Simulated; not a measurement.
TiSi:
Space group Pnma (No. 62); a = 6.5332 Å, b = 3.6484 Å, c = 5.0087 Å, α = β = γ = 90.00°

| atom | site | symmetry | x | y | z |
|---|---|---|---|---|---|
| Ti | 4c | .m. | 0.1761 | 0.2500 | 0.1288 |
| Si | 4c | .m. | 0.0442 | 0.2500 | 0.6459 |

Relaxed with PBE.

Which orbitals make up the states near the Fermi level at the PBE level (PAW)?

Within 0.5 eV of the Fermi level: Ti 3d 84 %, Si 3p 9 %, outside the projected shells 5 %. Projections are on Löwdin-orthogonalised atomic valence shells; empty p or d shells of many metals are not among them.

Tabulate the density of states.

States/eV per cell of 8 atoms, in 0.25 eV bins, energy from the Fermi level.

| E (eV) | total | Ti 3d | Si 3p | Si 3s |
|---|---|---|---|---|
| -7.85 | 0.92 | 0.15 | 0.22 | 0.51 |
| -7.60 | 0.95 | 0.16 | 0.22 | 0.53 |
| -7.35 | 1.58 | 0.22 | 0.40 | 0.73 |
| -7.10 | 2.79 | 0.37 | 0.72 | 1.24 |
| -6.85 | 3.10 | 0.49 | 0.77 | 1.40 |
| -6.60 | 2.10 | 0.43 | 0.49 | 0.95 |
| -6.35 | 1.60 | 0.32 | 0.44 | 0.64 |
| -6.10 | 0.58 | 0.10 | 0.19 | 0.20 |
| -5.85 | 0.00 | 0.00 | 0.00 | 0.00 |
| -5.60 | 0.08 | 0.01 | 0.04 | 0.00 |
| -5.35 | 1.40 | 0.18 | 0.86 | 0.07 |
| -5.10 | 3.00 | 0.46 | 1.78 | 0.21 |
| -4.85 | 3.33 | 0.58 | 1.94 | 0.29 |
| -4.60 | 3.02 | 0.55 | 1.86 | 0.20 |
| -4.35 | 2.83 | 0.55 | 1.74 | 0.19 |
| -4.10 | 3.13 | 0.66 | 1.92 | 0.20 |
| -3.85 | 3.63 | 0.84 | 2.23 | 0.20 |
| -3.60 | 4.44 | 1.08 | 2.80 | 0.21 |
| -3.35 | 4.52 | 1.24 | 2.84 | 0.15 |
| -3.10 | 5.46 | 1.61 | 3.34 | 0.19 |
| -2.85 | 5.72 | 1.87 | 3.34 | 0.22 |
| -2.60 | 6.16 | 2.22 | 3.43 | 0.24 |
| -2.35 | 4.04 | 1.81 | 1.93 | 0.11 |
| -2.10 | 5.82 | 3.04 | 2.41 | 0.09 |
| -1.85 | 4.32 | 2.60 | 1.42 | 0.06 |
| -1.60 | 5.97 | 4.06 | 1.43 | 0.06 |
| -1.35 | 6.46 | 4.78 | 1.20 | 0.07 |
| -1.10 | 5.48 | 4.25 | 0.86 | 0.05 |
| -0.85 | 5.32 | 4.28 | 0.69 | 0.05 |
| -0.60 | 5.11 | 4.23 | 0.55 | 0.03 |
| -0.35 | 4.69 | 3.89 | 0.49 | 0.03 |
| -0.10 | 2.20 | 1.84 | 0.23 | 0.01 |
| 0.15 | 2.82 | 2.41 | 0.23 | 0.02 |
| 0.40 | 5.07 | 4.28 | 0.40 | 0.05 |
| 0.65 | 5.67 | 4.91 | 0.39 | 0.03 |
| 0.90 | 6.38 | 5.56 | 0.46 | 0.05 |
| 1.15 | 8.64 | 7.49 | 0.62 | 0.12 |
| 1.40 | 10.80 | 9.58 | 0.64 | 0.13 |
| 1.65 | 9.78 | 9.05 | 0.38 | 0.04 |
| 1.90 | 13.07 | 12.24 | 0.45 | 0.09 |
| 2.15 | 4.63 | 4.03 | 0.28 | 0.18 |
| 2.40 | 2.96 | 2.26 | 0.35 | 0.22 |
| 2.65 | 9.59 | 7.41 | 1.26 | 0.46 |
| 2.90 | 9.24 | 6.61 | 1.43 | 0.67 |
| 3.15 | 6.38 | 3.76 | 1.17 | 0.57 |
| 3.40 | 4.73 | 2.39 | 0.85 | 0.70 |

The first step of the workflow began from a Materials Project structure, measured or hypothetical; the Crystallography Open Database copy checked does not list it. COD files the formula under space group No. 25, so this cell is another polymorph or a model. Whether it is the stable phase at ambient conditions was not checked. The PBE relaxation kept the symmetry of its start; whether a distortion lowers the energy is not shown. The run is not spin-polarised.

Potentials: the later of the program's two PAW sets.
